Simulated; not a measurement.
HgO:
```cif
data_Hg3O3
_chemical_formula_sum 'Hg3 O3'
_space_group_name_H-M_alt 'P3121'
_space_group_IT_number 152
_space_group_name_Hall 'P 31 2"'
_cell_length_a 3.52143
_cell_length_b 3.52143
_cell_length_c 8.61737
_cell_angle_alpha 90.000
_cell_angle_beta 90.000
_cell_angle_gamma 120.000
loop_
_atom_site_label
_atom_site_type_symbol
_atom_site_symmetry_multiplicity
_atom_site_Wyckoff_symbol
_atom_site_fract_x
_atom_site_fract_y
_atom_site_fract_z
_atom_site_occupancy
Hg1 Hg 3 b 0.24604 0.24604 0.50000 1
O1 O 3 a 0.53477 0.53477 0.00000 1
```

Relaxed with the unnamed program at the LDA level (PAW). Indices refer to the conventional cell of P3_121, a = 3.5214 Å, b = 3.5214 Å, c = 8.6174 Å, α = 90.00°, β = 90.00°, γ = 120.00°.

Question: Simulate the powder diffraction pattern (Cu Kα, λ = 1.54184 Å; lines above 1 %) up to 2θ = 90°.

Answer: Simulated powder pattern, Cu Kα, λ = 1.54184 Å (kinematic, ideal powder, no thermal factors, no anomalous dispersion; the 30 strongest lines at most, above 1 %, up to 2θ = 90°):

```json
[
 {"2θ (°)": "29.29", "d (Å)": "3.050", "I/Imax (%)": "14", "hkl": "(1 0 -1 0)"},
 {"2θ (°)": "31.11", "d (Å)": "2.875", "I/Imax (%)": "100", "hkl": "(0 1 -1 1)+(1 0 -1 1)"},
 {"2θ (°)": "31.14", "d (Å)": "2.872", "I/Imax (%)": "33", "hkl": "(0003)"},
 {"2θ (°)": "36.08", "d (Å)": "2.489", "I/Imax (%)": "76", "hkl": "(1 0 -1 2)+(0 1 -1 2)"},
 {"2θ (°)": "43.27", "d (Å)": "2.091", "I/Imax (%)": "14", "hkl": "(1 0 -1 3)+(0 1 -1 3)"},
 {"2θ (°)": "51.93", "d (Å)": "1.761", "I/Imax (%)": "15", "hkl": "(1 1 -2 0)"},
 {"2θ (°)": "51.97", "d (Å)": "1.760", "I/Imax (%)": "27", "hkl": "(0 1 -1 4)+(1 0 -1 4)"},
 {"2θ (°)": "53.09", "d (Å)": "1.725", "I/Imax (%)": "15", "hkl": "(1 1 -2 1)"},
 {"2θ (°)": "56.46", "d (Å)": "1.630", "I/Imax (%)": "9.9", "hkl": "(1 1 -2 2)"},
 {"2θ (°)": "60.74", "d (Å)": "1.525", "I/Imax (%)": "1.4", "hkl": "(2 0 -2 0)"},
 {"2θ (°)": "61.79", "d (Å)": "1.501", "I/Imax (%)": "15", "hkl": "(0 2 -2 1)+(2 0 -2 1)"},
 {"2θ (°)": "61.80", "d (Å)": "1.501", "I/Imax (%)": "19", "hkl": "(1 1 -2 3)"},
 {"2θ (°)": "61.83", "d (Å)": "1.500", "I/Imax (%)": "15", "hkl": "(1 0 -1 5)+(0 1 -1 5)"},
 {"2θ (°)": "64.87", "d (Å)": "1.437", "I/Imax (%)": "14", "hkl": "(2 0 -2 2)+(0 2 -2 2)"},
 {"2θ (°)": "64.93", "d (Å)": "1.436", "I/Imax (%)": "5.7", "hkl": "(0006)"},
 {"2θ (°)": "68.87", "d (Å)": "1.363", "I/Imax (%)": "5.6", "hkl": "(1 1 -2 4)"},
 {"2θ (°)": "69.84", "d (Å)": "1.347", "I/Imax (%)": "3.7", "hkl": "(2 0 -2 3)+(0 2 -2 3)"},
 {"2θ (°)": "72.79", "d (Å)": "1.299", "I/Imax (%)": "2.4", "hkl": "(1 0 -1 6)+(0 1 -1 6)"},
 {"2θ (°)": "76.55", "d (Å)": "1.245", "I/Imax (%)": "8.6", "hkl": "(0 2 -2 4)+(2 0 -2 4)"},
 {"2θ (°)": "77.50", "d (Å)": "1.232", "I/Imax (%)": "4.9", "hkl": "(1 1 -2 5)"},
 {"2θ (°)": "83.95", "d (Å)": "1.153", "I/Imax (%)": "9.6", "hkl": "(2 1 -3 0)"},
 {"2θ (°)": "84.87", "d (Å)": "1.142", "I/Imax (%)": "7.0", "hkl": "(2 1 -3 1)+(1 2 -3 1)"},
 {"2θ (°)": "84.92", "d (Å)": "1.142", "I/Imax (%)": "6.7", "hkl": "(2 0 -2 5)+(0 2 -2 5)"},
 {"2θ (°)": "84.96", "d (Å)": "1.142", "I/Imax (%)": "6.4", "hkl": "(0 1 -1 7)+(1 0 -1 7)"},
 {"2θ (°)": "87.63", "d (Å)": "1.114", "I/Imax (%)": "5.3", "hkl": "(1 2 -3 2)+(2 1 -3 2)"},
 {"2θ (°)": "87.69", "d (Å)": "1.113", "I/Imax (%)": "7.3", "hkl": "(1 1 -2 6)"}
]
```

The first step of the workflow began from a Materials Project structure, measured or hypothetical; the Crystallography Open Database copy checked does not list it. COD files the formula under space group No. 44, 62, so this cell is another polymorph or a model. Whether it is the stable phase at ambient conditions was not checked. The cell was relaxed with LDA under the symmetry of its start; phonons on a q-mesh show no instability. A crystal of weakly bound chains computed without a dispersion correction: the cell and the soft elastic constants depend strongly on that. Spin–orbit coupling is left out wherever it is not named.

Potentials: the later of the program's two PAW sets.
